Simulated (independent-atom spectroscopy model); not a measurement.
**Microprobe k-ratios of LiAuF₆**

Material: LiAuF₆, density 5.535 g/cm³ (from a DFT-relaxed cell). k-ratios are calculated against notional pure-element standards by Monte Carlo with 8000 tracks; absorption is included, secondary fluorescence is not, and H to Be give no line. Absorption of lines under 1 keV comes from tables that are poor there, so their k-ratios are uncertain by tens of per cent; lines near an edge of the matrix are ill-defined too.

Beam 10 keV at normal incidence, take-off angle 40°.

| line | mass share (%) | k-ratio | k / mass fraction | escaping fraction | mean depth (nm) |
| --- | --- | --- | --- | --- | --- |
| Au Mα | 62.0 | 0.507 | 0.82 | 0.89 | 160 |
| F Kα | 35.8 | 0.268 | 0.75 | 0.52 | 180 |

Run: 0.21 s of CPU time on 1 thread of Intel(R) Xeon(R) Processor @ 2.60GHz (shared host), peak memory 0.87 GiB. The time includes the standards where they had not yet been cached.
